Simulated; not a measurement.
Values for one crystal, relaxed and computed with an electronic-structure code at the PBEsol level (PAW); other levels are named.

| Item | Result |
|---|---|
| Volume per atom | 15.95 Å³ |
| Band gap | 0.78 eV (direct) |
| Mechanical stability | stable (all eigenvalues of C positive) |
| Electronic dielectric constant ε∞ (DFPT) | 10.3 |
| Debye temperature from the elastic constants | 470 K |
| Young's modulus | 216 GPa |
| Hill bulk and shear moduli | 135 and 87.6 GPa |

Task: Pick the material that matches.
A. Cd2SnO4, Pbam (Cd on 4h, Sn on 2a, O on 4g, O on 4h)
B. SiC, Pnma (Si on 4c, C on 4c)
C. BaGaSnH, P3m1 (Ba on 1b, Ga on 1a, Sn on 1c, H on 1a)
D. SnC, zinc blende

Result: D, SnC, zinc blende

Space group F-43m (zinc blende). The start of the workflow was typed in or built on a structure type; neither database checked (COD, Materials Project) lists it. Whether it is the stable phase at ambient conditions was not checked. Symmetry was held in the PBEsol relaxation; whether a distortion lowers the energy is not shown. Its formation energy is positive at this level, so the cell may be metastable or incomplete. Spin–orbit coupling is left out wherever it is not named.

Potentials: the later of the program's two PAW sets.
